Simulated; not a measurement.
PbSe (rock salt, Fm-3m) under volume change, HSE06 (plane waves, PAW), scaled uniformly.

| V (Å³/atom) | E − E(relaxed) (meV/atom) | P (GPa) | gap on the k-mesh (eV) |
|---|---|---|---|
| 26.724 | [?] | [?] | [?] |
| 27.605 | 18.7 | 3.59 | 0.53 |
| 28.486 | 4.4 | 1.65 | 0.66 |
| 29.367 | 0.0 | -0.01 | 0.78 |
| 30.248 | [?] | [?] | [?] |
| 31.129 | 15.1 | -2.61 | 0.97 |
| 32.010 | 32.3 | -3.63 | 1.06 |

Q: Some entries are withheld; supply them.

A: 
- 26.724, E − E(relaxed) (meV/atom): 44.6
- 26.724, P (GPa): 5.88
- 26.724, gap on the k-mesh (eV): 0.38
- 30.248, E − E(relaxed) (meV/atom): 4.0
- 30.248, P (GPa): -1.41
- 30.248, gap on the k-mesh (eV): 0.88

Q: What does a third-order Birch–Murnaghan fit give for V₀, B₀ and B′?

A: V₀ = 29.36 Å³/atom, B₀ = 50.8 GPa, B′ = 4.4.

Q: How does the gap respond to pressure near equilibrium?

A: dE_g/d ln V ≈ 3.7 eV, so dE_g/dP = −(dE_g/d ln V)/B₀ ≈ -72 meV/GPa (for the gap sampled on this mesh).

Symmetry was held in the HSE06 relaxation. Scalar-relativistic: spin–orbit coupling is off unless named, which matters more the heavier the elements.

Potentials: the later of the program's two PAW sets.
